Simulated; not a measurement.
YSi₂Pd₂:
```
CELL_PARAMETERS angstrom
     -2.07657     2.07657     4.99112
      2.07657    -2.07657     4.99112
      2.07657     2.07657    -4.99112
ATOMIC_POSITIONS crystal
  Y  0.00000 0.00000 0.00000
  Pd 0.75000 0.25000 0.50000
  Pd 0.25000 0.75000 0.50000
  Si 0.38322 0.38322 0.00000
  Si 0.61678 0.61678 0.00000
```

Relaxed with PBE. Special points in fractions of this cell's reciprocal vectors: Γ (0.000, 0.000, 0.000); X (0.000, 0.000, 0.500); P (0.250, 0.250, 0.250); N (0.000, 0.500, 0.000); M (0.500, 0.500, -0.500); S (0.293, 0.707, -0.293); S0 (-0.293, 0.293, 0.293); R (-0.087, 0.087, 0.500); G (0.500, 0.500, -0.087).

**Question.** List the band energies nearest the Fermi level at these points for DFT-PBE with PAW potentials.

**Answer.** In eV from the Fermi level; about four levels below and three above (degenerate sets whole), none deeper than 8.9 eV; points with the same levels are listed once.

```
k                    below                above
-  -----------------------  -------------------
Γ  -1.31 -1.04 -1.04 -0.36       1.42 1.42 2.57
X  -2.12 -1.28 -0.70 -0.39       3.39 3.51 4.18
P  -1.79 -1.79 -0.48 -0.48       2.66 3.58 4.19
N  -3.33 -2.83 -1.86 -0.54       1.51 1.58 2.61
M  -1.31 -1.03 -1.03 -0.02  0.79 2.30 3.07 3.07
S  -3.18 -3.17 -0.51 -0.29       0.30 2.15 2.49
R  -1.71 -0.88 -0.69 -0.10       3.32 3.47 3.86
```

Space group I4/mmm. The workflow started from an entry of the Crystallography Open Database (COD). Its standing as an ambient phase is unchecked. Symmetry was held in the PBE relaxation; whether a distortion lowers the energy is not shown. No spin polarisation was allowed. Scalar-relativistic: spin–orbit coupling is off unless named, which matters more the heavier the elements.

Potentials: the later of the program's two PAW sets.
